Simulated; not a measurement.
A run. Input:

Input:
```yaml
crystal:
  lattice:
    - [1.2265216583, 0.7081326096, 6.967718145]
    - [-1.2265216583, 0.7081326096, 6.967718145]
    - [0.0, -1.4162652191, 6.967718145]
  atoms:
    - { symbol: C, position: [0.9189944977, 0.9189944977, 0.9189944977] }
    - { symbol: C, position: [0.0810055023, 0.0810055023, 0.0810055023] }
    - { symbol: C, position: [0.2523238872, 0.2523238872, 0.2523238872] }
    - { symbol: C, position: [0.7476761128, 0.7476761128, 0.7476761128] }
kpoints:
  mp_grid: { grid: [19, 19, 19] }
  band_path:
    path:
      - [[0.0, 0.0, 0.0], [0.5, 0.5, 0.5], [0.8264474957, 0.1735525043, 0.5]]  # Γ-T-H_2
      - [[0.5, -0.1735525043, 0.1735525043], [0.5, 0.0, 0.0], [0.0, 0.0, 0.0], [0.3367762522, -0.3367762522, 0.0]]  # H_0-L-Γ-S_0
      - [[0.6632237478, 0.0, 0.3367762522], [0.5, 0.0, 0.5], [0.0, 0.0, 0.0]]  # S_2-F-Γ
    npoints: 16
hamiltonian:
  xc: r2scan
  dispersion: d4
  pseudopotentials: { kind: paw }
scf:
  n_extra_bands: 8
  convergence: { dr2_threshold: 0.0000000001 }
  occupations: { method: gaussian, width: 0.05 }
checkpoint: { write: metal.run }
output:
  forces: true
  stress: true
  eigenvalues: true
  cutoff_correction: 700 eV
  dos:
    e_range: [-15.0, 12.0]
    de: 0.05
    nscf_kmesh: { grid: [29, 29, 29] }
    projected: { site_lists: { cell: [C] } }
```

Output (shortened):

```
basis.fft_grid_basis auto: the FFT boxes are laid along the combinations [[1, 0, -1], [0, 1, -1], [0, 0, 1]] of the cell's own vectors, 2.453, 2.453 and 7.110 …
Pseudopotential: C, paw, valence charge 4
Functional definition: r2SCAN
Crystal: 4 atoms, lattice volume = 36.310 Å³
Basis set: ecut = 500 eV, 931 PW (Γ), FFT grids on a1−a3, a2−a3, a3, exchange–correlation on 72×72×216 points (64 copies of the dense FFT grid, shifted against one another)
Bands: 16, of which v1, the nominal top of the filled ones, is band 8 counted from 1 (7 counted from 0)
Symmetry: 12 space group operations
Space group: R-3m (ITA 166), of the structure as read, at distance tolerance 3.3e-5 Å
k-points: 670 of 6859
SCF iter   1: F=—  HF=-1006.876589 eV  |F-HF|=—  |Δ(HF+E_count)|=         —  Δρ=7.33e-3  dr2=5.69e-3  dr2_τ=8.34e-1  ethr=1.77e-3  ⟨swp⟩=6.3  Hψ=55391  notcnv=0  defer=657
preconditioner: auto → none
SCF iter   2: F=—  HF=-1006.952309 eV  |F-HF|=—  |Δ(HF+E_count)|=   7.57e-2  Δρ=4.69e-3  dr2=2.37e-3  dr2_τ=1.21e-4  ethr=3.56e-5  ⟨swp⟩=2.0  Hψ=25173  notcnv=0  defer=1627
SCF iter   3: F=—  HF=-1006.953182 eV  |F-HF|=—  |Δ(HF+E_count)|=   8.73e-4  Δρ=1.53e-3  dr2=2.39e-3  dr2_τ=7.05e-5  ethr=1.48e-5  ⟨swp⟩=2.2  Hψ=16234  notcnv=0  defer=1627
SCF iter   4: F=—  HF=-1006.952516 eV  |F-HF|=—  |Δ(HF+E_count)|=   6.66e-4  Δρ=8.33e-4  dr2=1.12e-4  dr2_τ=7.97e-6  ethr=1.48e-5  ⟨swp⟩=2.2  Hψ=11965  notcnv=0  defer=1627
SCF iter   5: F=—  HF=-1006.952495 eV  |F-HF|=—  |Δ(HF+E_count)|=   2.09e-5  Δρ=1.65e-4  dr2=6.00e-6  dr2_τ=3.02e-7  ethr=6.99e-7  ⟨swp⟩=2.3  Hψ=14027  notcnv=0  defer=1627
SCF iter   6: F=—  HF=-1006.952494 eV  |F-HF|=—  |Δ(HF+E_count)|=   1.37e-6  Δρ=2.02e-5  dr2=9.64e-8  dr2_τ=1.73e-8  ethr=3.75e-8  ⟨swp⟩=2.5  Hψ=14211  notcnv=0  defer=1627
SCF iter   7: F=—  HF=-1006.952494 eV  |F-HF|=—  |Δ(HF+E_count)|=   3.23e-7  Δρ=1.52e-5  dr2=4.02e-8  dr2_τ=3.72e-9  ethr=6.02e-10  ⟨swp⟩=2.0  Hψ=14580  notcnv=0  defer=1627
SCF iter   8: F=—  HF=-1006.952494 eV  |F-HF|=—  |Δ(HF+E_count)|=   3.17e-9  Δρ=5.14e-6  dr2=4.24e-9  dr2_τ=1.19e-10  ethr=2.51e-10  ⟨swp⟩=2.0  Hψ=13667  notcnv=0  defer=1627
SCF iter  10: F=-1006.952494 eV  HF=-1006.952494 eV  |F-HF|=4.55e-13  |Δ(HF+E_count)|=  1.82e-12  Δρ=9.82e-8  dr2=1.59e-12  dr2_τ=6.33e-14  ethr=1.00e-12  ⟨swp⟩=8.8  Hψ=44405  notcnv=0
SCF 1 converged in 10 iterations: F = -1006.952494 eV  dr2 = 1.59e-12
NSCF: frozen V_eff on 115 k-points
NSCF: frozen V_eff on 2255 k-points
SCF converged after 10 iterations
Free energy (F): -1006.952494 eV
Harris-Foulkes:  -1006.952494 eV  (|F-HF|=4.55e-13)
Internal energy: -1006.952494 eV  (E = F + TS)
E sigma→0 (E₀):  -1006.952494 eV
Entropy (-TS):    0.000000 eV ( 0.000 meV/atom)
Estimated correction to a cutoff of 700 eV: -0.009708 eV
Fermi energy:    6.686791 eV
--- Per-component energies (eV) ---
  E_band       = -50.133860
  E_kinetic    = 364.026183
  E_local      = -655.061489  (includes V_loc(G=0)·N_el)
  E_nonlocal   = 107.917371
  E_hartree    = 203.618056
  E_xc         = -189.022674
  E_vxc        = -261.827190  (∫ρ·V_xc dr)
  E_paw        = -403.562244  (= ΣΔE_a)
  E_vpaw       = -27.072197  (= ΣTr[D̂ρ^β])
  E_aug_tail   = 0.000021  (compensation charges beyond the density's cutoff)
  E_vtau       = 14.647351  (kinetic-family band-sum trace: ∫τ·v_τ [+ j·A + Jᵃ·Aᵃ] dr)
  E_ewald      = -434.473059
  E_disp       = -0.295564  (pairwise vdW)
  E_core_change = -0.099095  (= ΣΔE_core)
  E_smearing   =  0.000000  (= −TS)
  E_closure    =  0.000000  (closes the sum)
  Σ components = -1006.952494   (vs F -1006.952494, Δ=0.00e0)
  [band-id]    e_kinetic+e_local+e_nonlocal+2·e_hartree+e_vxc+e_vpaw+e_augmentation_tail+e_vtau = -50.133840   (vs E_band -50.133860, Δ=1.99e-5)
--- Forces (eV/Å), atoms counted from 1 ---
  atom   1  C      0.00000000     0.00000000     0.00201840
  atom   2  C      0.00000000     0.00000000    -0.00201840
  atom   3  C      0.00000000     0.00000000     0.00005466
  atom   4  C      0.00000000     0.00000000    -0.00005466
  max |Σ_I F_I| component: 0.0 eV/Å
--- Stress (GPa, compression-positive) ---
        0.031956       0.000000       0.000000
        0.000000       0.031956       0.000000
        0.000000       0.000000      -0.028155
  P = ⅓ Tr σ = 0.0119 GPa (0.119 kbar)
--- Band table (eV; the first three rows and the last of 670) ---
  k-point 0: bands = ["-14.3408", "-14.1152", "-2.2913", "-0.6125", "3.4156", "3.4156", "3.4164", "3.4164", "10.7083", "15.4369", "15.4369", "15.4422", "15.4422", "16.8245", "19.1756", "19.2009"]
  k-point 1: bands = ["-14.2704", "-14.0461", "-2.2051", "-0.5329", "3.1224", "3.1303", "3.2621", "3.2674", "10.7961", "15.4790", "15.4820", "15.7390", "15.7475", "16.8844", "18.9157", "18.9513"]
  k-point 2: bands = ["-14.0598", "-13.8391", "-1.9476", "-0.2949", "2.3170", "2.3345", "2.8540", "2.8631", "11.0599", "15.5223", "15.5420", "16.5972", "16.6101", "17.0575", "18.1637", "18.2399"]
  k-point 669: bands = ["-14.1859", "-14.1359", "-1.5611", "-1.3240", "3.1154", "3.1372", "3.2550", "3.2745", "12.9800", "13.5852", "15.4529", "15.5171", "15.7159", "15.7708", "18.8139", "19.0795"]
```

Cost: very roughly 2.4 core-minutes on shared cores.

The workflow started from a Materials Project entry (that database holds measured and hypothetical structures alike); the Crystallography Open Database files this formula in space group No. 166, but the cells were not matched. It is not the phase usual at ambient conditions (space group No. 194, 227). Symmetry was held in the r²SCAN+D4 relaxation; whether a distortion lowers the energy is not shown.

Potentials: the later of the program's two PAW sets.

The program is a plane-wave DFT code.
